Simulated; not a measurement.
**Question.** Each is relaxed and computed with PBEsol (plane waves, PAW). Which is the only one with a gap?
(A) Fe3Ge2, P-6m2 (Fe on 2g, Fe on 1e, Ge on 1f, Ge on 1c)
(B) FeSi2, P4/mmm (Fe on 1a, Si on 2h)
(C) Ga2BiAs, P-4m2 (Ga on 2g, Bi on 1a, As on 1c)
(D) FeBiO3, Amm2 (Bi on 2b, Fe on 2a, O on 2b, O on 4d)

**Answer.** D, FeBiO3, Amm2 (Bi on 2b, Fe on 2a, O on 2b, O on 4d). FeBiO3: gap 0.73 eV (indirect); FeSi2: metal; Ga2BiAs: metal; Fe3Ge2: metal. Spin orders computed, not proven ground states: FeBiO3, Amm2 (Bi on 2b, Fe on 2a, O on 2b, O on 4d) antiferromagnetic; Fe3Ge2, P-6m2 (Fe on 2g, Fe on 1e, Ge on 1f, Ge on 1c) ferromagnetic. Typed or built starts, not in the databases checked: FeBiO3, Amm2 (Bi on 2b, Fe on 2a, O on 2b, O on 4d). Not the usual ambient phase: FeBiO3, Amm2 (Bi on 2b, Fe on 2a, O on 2b, O on 4d). Standing as an ambient phase not checked: FeSi2, P4/mmm (Fe on 1a, Si on 2h); Ga2BiAs, P-4m2 (Ga on 2g, Bi on 1a, As on 1c); Fe3Ge2, P-6m2 (Fe on 2g, Fe on 1e, Ge on 1f, Ge on 1c). All cells were relaxed under the symmetry of their starts (and spin orders); stability against distortions was not tested throughout. Rows with no word on spin ran without spin polarisation. No Hubbard U is applied. Spin–orbit coupling is left out wherever it is not named.

Potentials: the later of the program's two PAW sets.
